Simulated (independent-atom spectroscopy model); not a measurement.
## X-ray fluorescence of Ba₂ZnO₃

Material: Ba₂ZnO₃, density 6.066 g/cm³ (from a DFT-relaxed cell). Calculated with the Sherman equation for a thick sample under monochromatic light: primary fluorescence only, ideal detector. Only a fixed set of main lines is modelled (Kα, Kβ; from Sc Lℓ, Lη, Lα, Lβ1-4,6,15, Lγ1-3; from Gd Mα and Mβ, which are rough), and Siegbahn partners within 80 eV are merged at their weighted mean. Lines under 1 keV or 0.3 % are left out.

Conditions: 30 keV photons, incidence 90°, take-off 30° from the surface.

```
energy (keV)  assignment  relative intensity  depth (μm)
       3.954       Ba Lℓ                0.55         2.1
       4.331       Ba Lη                0.30         2.6
       4.465    Ba Lα1,2                19.2         2.9
       4.827      Ba Lβ1                14.4         3.5
       4.897    Ba Lβ3,4                12.1         3.6
       5.157   Ba Lβ2,15                 4.4         4.1
       5.531      Ba Lγ1                 1.3         2.0
       5.804    Ba Lγ2,3                 1.3         1.7
       8.631    Zn Kα1,2               100.0         4.0
       9.572    Zn Kβ1,3                17.8         5.2
```

The depth is the 1/e sampling depth of each line in this geometry.

Question: How do the shares of the listed intensity compare with the atomic fractions?

Answer: Zn: 68.8 % of the intensity, 16.7 % of the atoms; Ba: 31.2 % of the intensity, 33.3 % of the atoms. Excitation, fluorescence yield and absorption in the matrix differ from line to line. No peak is listed for O (not excited, outside the range or under the cut).
